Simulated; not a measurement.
Given:

CaCo$_{2}$Si$_{2}$:
```
CELL_PARAMETERS angstrom
     -1.93256     1.93256     4.94257
      1.93256    -1.93256     4.94257
      1.93256     1.93256    -4.94257
ATOMIC_POSITIONS crystal
  Ca 0.00000 0.00000 0.00000
  Co 0.25000 0.75000 0.50000
  Co 0.75000 0.25000 0.50000
  Si 0.63370 0.63370 0.00000
  Si 0.36630 0.36630 0.00000
```

This is the r²SCAN-relaxed structure.

**Question.** All from DFT-r²SCAN with PAW potentials, unless another level is named. Give the electronic character.

**Answer.** metallic (no gap).

**Question.** Next, the formation energy from the elements (no fitted shifts)?

**Answer.** -0.55 eV/atom.

**Question.** Predict the density of states at the Fermi level.

**Answer.** 0.32 states/eV per atom (mean over ±0.08 eV).

Space group I4/mmm. The first step of the workflow began from a Materials Project structure, measured or hypothetical; the Crystallography Open Database copy checked does not list it. Whether it is the stable phase at ambient conditions was not checked. Symmetry was held in the r²SCAN relaxation; its stability against distortions is not shown here. No spin polarisation was allowed. The references are the lowest solids computed at this level, not always the standard phases.

Potentials: the later of the program's two PAW sets.
